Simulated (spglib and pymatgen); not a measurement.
## Te3As2: one structure

An unreduced description of a crystal follows.

```
Te3As2
1.0
   -3.09916    -1.42111   -11.84989
   -5.52808    -0.52477     5.43233
  -13.10611     1.42534    -1.03984
As Te
4 6
Cartesian
 -6.10375  -0.54334   0.02619
-11.12282  -1.35808  -5.44996
 -7.59966  -0.20492  -4.57167
 -9.51957   0.40145   1.80206
-13.90595  -0.59662  -4.59825
 -4.81653  -0.96638  -5.42338
-16.87341   0.23823  -2.05154
-10.06964   0.47440  -3.56265
-14.95518  -0.37589  -9.00993
-13.13172   1.33382  -1.08126
```

Question: Determine the space group and list the independent atoms.

Answer: Monoclinic, point group 2/m, Pearson symbol mS20; the primitive cell holds 10 atoms. Sites, in one of the equivalent choices of origin:

Space group C2/m (No. 12); a = 15.0033 Å, b = 4.0351 Å, c = 10.1547 Å, α = 90.00°, β = 94.30°, γ = 90.00°

```tsv
atom	site	symmetry	x	y	z
Te	4i	m	0.0404	0.0000	0.2884
Te	4i	m	0.2221	0.0000	0.6667
Te	4i	m	0.3684	0.0000	0.0282
As	4i	m	0.3788	0.0000	0.5653
As	4i	m	0.2072	0.0000	0.1414
```

Structure: Materials Project mp-484, relaxed with DFT. Worked out with spglib and pymatgen to 0.01 Å.
